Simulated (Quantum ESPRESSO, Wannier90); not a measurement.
# Wannier functions of Te$_{2}$Mo monolayer

Materials Project entry mp-602; symmetrised, unrelaxed at this level. Level: PBEsol, no spin polarisation, no spin-orbit coupling; pw.x of Quantum ESPRESSO at 66 Ry with PseudoDojo potentials, 12×12×1 k-points, Wannier90. Density: 12×12×1 mesh, cold smearing 0.01 Ry. The layer is cut from the bulk entry, unrelaxed, and repeats every 17.6 Å along c. Spin-orbit coupling is left out although heavy elements are present.

```
begin unit_cell_cart
ang
    3.5656497917    0.0000000000    0.0000000000
   -1.7828248959    3.0879433006    0.0000000000
    0.0000000000    0.0000000000   17.5793315208
end unit_cell_cart
mp_grid = 12 12 1
```

Problem. Which shells of neighbouring k-points and which b-vectors and weights does Wannier90 pick for this cell and mesh?

Solution. 
```
 *---------------------------------- K-MESH ----------------------------------*
 +----------------------------------------------------------------------------+
 |                    Distance to Nearest-Neighbour Shells                    |
 |                    ------------------------------------                    |
 |          Shell             Distance (Ang^-1)          Multiplicity         |
 |          -----             -----------------          ------------         |
 |             1                   0.169562                      6            |
 |             2                   0.293691                      6            |
 |             3                   0.339125                      6            |
 |             4                   0.357419                      2            |
 |             5                   0.395600                     12            |
 |             6                   0.448620                     12            |
 |             7                   0.462604                     12            |
 |             8                   0.492700                     12            |
       ... (lines left out)
 +----------------------------------------------------------------------------+
 | The b-vectors are chosen automatically                                     |
 | SVD found small singular value, Rejecting this shell and trying the next   |
 | The following shells are used:                       1,  4                 |
 +----------------------------------------------------------------------------+
 |                        Shell   # Nearest-Neighbours                        |
 |                        -----   --------------------                        |
 |                          1               6                                 |
 |                          2               2                                 |
 +----------------------------------------------------------------------------+
 | Completeness relation is fully satisfied [Eq. (B1), PRB 56, 12847 (1997)]  |
 +----------------------------------------------------------------------------+
 |                  b_k Vectors (Ang^-1) and Weights (Ang^2)                  |
 |                  ----------------------------------------                  |
 |            No.         b_k(x)      b_k(y)      b_k(z)        w_b           |
 |            ---        --------------------------------     --------        |
 |             1         0.000000    0.169562    0.000000    11.593649        |
 |             2         0.146845    0.084781    0.000000    11.593649        |
 |             3         0.000000   -0.169562    0.000000    11.593649        |
 |             4         0.146845   -0.084781    0.000000    11.593649        |
 |             5        -0.146845   -0.084781    0.000000    11.593649        |
 |             6        -0.146845    0.084781    0.000000    11.593649        |
 |             7         0.000000    0.000000    0.357419     3.913947        |
 |             8         0.000000    0.000000   -0.357419     3.913947        |
```
